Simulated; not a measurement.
BaZrO3:
```xyz
5
Lattice="4.1919 0.0000 0.0000 0.0000 4.1919 0.0000 0.0000 0.0000 4.1919" Properties=species:S:1:pos:R:3 pbc="T T T"
O      0.0000     2.0959     2.0959
O      2.0959     0.0000     2.0959
O      2.0959     2.0959     0.0000
Ba     0.0000     0.0000     0.0000
Zr     2.0959     2.0959     2.0959
```

Relaxed with HSE06. Special points in fractions of this cell's reciprocal vectors: Γ (0.000, 0.000, 0.000); X (0.000, 0.500, 0.000); M (0.500, 0.500, 0.000); R (0.500, 0.500, 0.500).

Problem. List the band energies nearest the valence-band maximum at these points for HSE06 in a plane-wave PAW code.

Solution. In eV from the valence-band maximum; about four levels below and three above (degenerate sets whole), none deeper than 8.9 eV; points with the same levels are listed once.

```csv
k,below,above
Γ,-1.08 -1.08 -1.08 -0.27 -0.27 -0.27,4.72 4.72 4.72
X,-1.81 -1.81 -1.72 -0.54 -0.54,5.13 7.41 7.41
M,-0.98 -0.98 -0.95 -0.05,7.39 7.39 8.19
R,-2.65 -2.65 -2.65 0.00 0.00 0.00,7.61 7.61 7.61
```

Space group Pm-3m (cubic perovskite). The HSE06 relaxation kept the symmetry of its start. No spin polarisation was allowed. The hybrid was solved on a coarse mesh, the path and, where they were found, the r²SCAN edge points; its band edges are the extreme levels among these. Spin–orbit coupling is left out wherever it is not named.

Potentials: the later of the program's two PAW sets.
